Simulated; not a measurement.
Mg2BeN2:
```
Mg2BeN2
1.0
   -1.55759     1.55759     5.48448
    1.55759    -1.55759     5.48448
    1.55759     1.55759    -5.48448
Mg Be N
2 1 2
Direct
  0.66462   0.66462   0.00000
  0.33538   0.33538   0.00000
  0.00000   0.00000   0.00000
  0.86097   0.86097   0.00000
  0.13903   0.13903   0.00000
```

Relaxed with r²SCAN.

Q: Give the Bader charges and basin volumes of the independent atoms, the unnamed program at the r²SCAN level (PAW).

A: 

| atom | Bader charge (e) | Bader volume (Å³) |
|---|---|---|
| Mg1 | +1.70 | 5.1 |
| Be3 | +1.65 | 2.2 |
| N4 | -2.53 | 20.4 |

Space group I4/mmm. The start of the workflow was typed in or built on a structure type; neither database checked (COD, Materials Project) lists it. Its standing as an ambient phase is unchecked. The cell was relaxed with r²SCAN under the symmetry of its start; its stability against distortions is not shown here.

Potentials: the earlier of the program's two PAW sets. The files were generated under PBE; for other functionals the program regenerates the frozen cores, and for LDA and PBEsol the local potential too.
